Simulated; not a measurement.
MoN:
```yaml
crystal:
  lattice:
    - [5.75014, 0.00000, 0.00000]
    - [-2.87507, 4.97977, 0.00000]
    - [0.00000, 0.00000, 5.65541]
  atoms:
    - { symbol: Mo, position: [0.51167, 0.48833, 0.49275] }
    - { symbol: Mo, position: [0.02334, 0.51167, 0.99275] }
    - { symbol: Mo, position: [0.51167, 0.02334, 0.49275] }
    - { symbol: Mo, position: [0.48833, 0.51167, 0.99275] }
    - { symbol: Mo, position: [0.97666, 0.48833, 0.49275] }
    - { symbol: Mo, position: [0.48833, 0.97666, 0.99275] }
    - { symbol: Mo, position: [0.00000, 0.00000, 0.48499] }
    - { symbol: Mo, position: [0.00000, 0.00000, 0.98499] }
    - { symbol: N, position: [0.83348, 0.16652, 0.74755] }
    - { symbol: N, position: [0.66695, 0.83348, 0.24755] }
    - { symbol: N, position: [0.83348, 0.66695, 0.74755] }
    - { symbol: N, position: [0.16652, 0.83348, 0.24755] }
    - { symbol: N, position: [0.33305, 0.16652, 0.74755] }
    - { symbol: N, position: [0.16652, 0.33305, 0.24755] }
    - { symbol: N, position: [0.66667, 0.33333, 0.22110] }
    - { symbol: N, position: [0.33333, 0.66667, 0.72110] }
```

Relaxed with PBE. Special points in fractions of this cell's reciprocal vectors: Γ (0.000, 0.000, 0.000); M (0.500, 0.000, 0.000); K (0.333, 0.333, 0.000); A (0.000, 0.000, 0.500); L (0.500, 0.000, 0.500); H (0.333, 0.333, 0.500).

List the band energies nearest the Fermi level at these points for PBE (plane waves, PAW).

In eV from the Fermi level; about four levels below and three above (degenerate sets whole), none deeper than 8.9 eV; points with the same levels are listed once.

```
k                          below                          above
-  -----------------------------  -----------------------------
Γ        -1.62 -1.62 -1.07 -1.07                 0.70 0.70 0.80
M        -0.96 -0.12 -0.11 -0.06                 0.18 0.24 0.27
K  -1.08 -1.08 -0.64 -0.64 -0.53                 0.10 0.10 0.38
A        -0.54 -0.54 -0.54 -0.54  2.13 2.13 2.14 2.14 2.14 2.14
L        -0.41 -0.41 -0.26 -0.26            0.15 0.15 0.24 0.24
H        -1.02 -1.02 -0.71 -0.71            1.18 1.18 1.54 1.54
```

Space group P6_3mc. The workflow started from a Materials Project entry (that database holds measured and hypothetical structures alike); the Crystallography Open Database files this formula in space group No. 186, but the cells were not matched. Its standing as an ambient phase is unchecked. The cell was relaxed with PBE under the symmetry of its start; whether a distortion lowers the energy is not shown. The run is not spin-polarised. Spin–orbit coupling is left out wherever it is not named.

Potentials: the later of the program's two PAW sets.
